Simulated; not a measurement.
A structure of ScF3 relaxed with PBEsol (plane waves to 420 eV, PAW, scalar-relativistic); single points at other levels follow on the same geometry (PAW; HSE06 at 420 eV on a 6×6×4 k-mesh; no spin-orbit coupling). Space group P6₃/mmc (No. 194).

ScF3 is modelled in the hexagonal space group P6₃/mmc (No. 194), Pearson symbol hP8. Cell: a = b = 3.738 Å, c = 6.470 Å, α = β = 90.00°, γ = 120.00°. F1 on 2b sees 3 Sc at 2.158 Å (trigonal planar). F2 on 4f sees 1 Sc at 2.082 Å and 3 Sc at 2.447 Å (tetrahedral). Sc on 2d is coordinated by 5 F at 2.082–2.158 Å and 6 F at 2.447 Å. (Neighbours: up to the widest gap in distance over summed covalent radii, below 1.35, at either atom; cation-cation and far metal-metal contacts left out.)

```tsv
level	gap (eV)	kind	conduction minimum
PBEsol	4.84	indirect	Γ
HSE06	7.24	–	Γ
```

HSE06 gaps come from a coarse mesh plus a few chosen points, so they may be too large. No spin polarisation in the result.

The run could not lose the symmetry of its start.

The first start was generated by placing the elements on the sites of a structure type. A measured structure of ScF3 has the same space group, P6₃/mmc (No. 194); the sites were not compared with it.
